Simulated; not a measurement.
Electric field gradients in LiVP2O8

The cell is a Materials Project structure (computed, not necessarily an observed phase), atoms as given.

```cif
data_LiVP2O8
_symmetry_space_group_name_H-M 'C2/c'
_symmetry_Int_Tables_number 15
_cell_length_a 8.8600
_cell_length_b 4.6927
_cell_length_c 13.9256
_cell_angle_alpha 90.000
_cell_angle_beta 95.989
_cell_angle_gamma 90.000
loop_
_atom_site_label
_atom_site_type_symbol
_atom_site_symmetry_multiplicity
_atom_site_Wyckoff_symbol
_atom_site_fract_x
_atom_site_fract_y
_atom_site_fract_z
Li Li 4 e 0.5000 0.4309 0.7500
V V 4 a 0.0000 0.0000 0.5000
P P 8 f 0.3413 0.0200 0.1162
O9 O 8 f 0.3997 0.8181 0.0373
O11 O 8 f 0.3456 0.1277 0.7110
O12 O 8 f 0.1757 0.1141 0.0764
O15 O 8 f 0.4397 0.2973 0.1155
```

One atom of each set is listed; the run and its k-mesh use a cell of 24 atoms with edges of 5.01, 5.01, 13.93 Å.

Computed with an electronic-structure code: DFT, r2SCAN, plane waves and PAW, scalar-relativistic, 500 eV cutoff, Γ-centred 6×6×2 k-points, Fermi–Dirac smearing 0.02 eV.

Conventions: |V_zz| ≥ |V_yy| ≥ |V_xx|, η = (V_xx − V_yy)/V_zz, C_Q = eQV_zz/h.

6Li: I = 1, Q = -0.8080 mb; 51V: I = 7/2, Q = -52.00 mb; ¹⁷O: I = 5/2, Q = -25.58 mb. Nuclear quadrupole moments: year-2017 set (Pyykkö).

| site | atoms | first shell | V_zz (10²¹ V/m²) | η | C_Q (MHz) |
| --- | --- | --- | --- | --- | --- |
| Li | 2 | 4 O at 2.01–2.28 Å; also 6 O at 3.02–3.30 Å | 0.20 | 0.11 | -0.004 |
| V | 2 | 6 O at 1.84–1.99 Å | 4.87 | 0.53 | -6.13 |
| P | 4 | 4 O at 1.49–1.58 Å | -5.16 | 0.40 | – |
| O9 | 4 | 1 P at 1.58 Å, 1 V at 1.84 Å, angle 152°; also 1 Li at 3.22 Å | 9.32 | 0.07 | -5.76 |
| O11 | 4 | 1 P at 1.49 Å, 1 Li at 2.01 Å, angle 122°; also 1 Li at 3.30 Å | 7.68 | 0.14 | -4.75 |
| O12 | 4 | 1 P at 1.58 Å, 1 V at 1.87 Å, angle 144°; also 1 Li at 3.02 Å | 9.31 | 0.27 | -5.76 |
| O15 | 4 | 1 P at 1.57 Å, 1 V at 1.99 Å; also 1 Li at 2.28 Å | 9.51 | 0.55 | -5.88 |

At O11 and O12 V_zz points along the shorter of its two bonds, to P (within 9°) in each case.

P has no stable isotope with a ground-state quadrupole moment in the table, so no C_Q is given.

At this cell the r2SCAN pressure is -6 GPa, so with r2SCAN the cell would shrink if it were relaxed. The entry's cell may itself be off. The largest force is 0.6 eV/Å, so the atoms aren't at the calculated equilibrium and relaxing them would move these values. With these PAW files V_zz is typically within 2 to 3 % of all-electron values, but misses above 10 % occur on Li.

Hardware: 1 thread of Intel Xeon Platinum 8488C (Sapphire Rapids) (x86_64; 64 cores open to the job, memory cap 2.5 GiB, no GPU), a shared host with a load of 0.6 a core. Wall time 1.9 min, CPU time 1.9 min, peak memory 1.7 GiB.
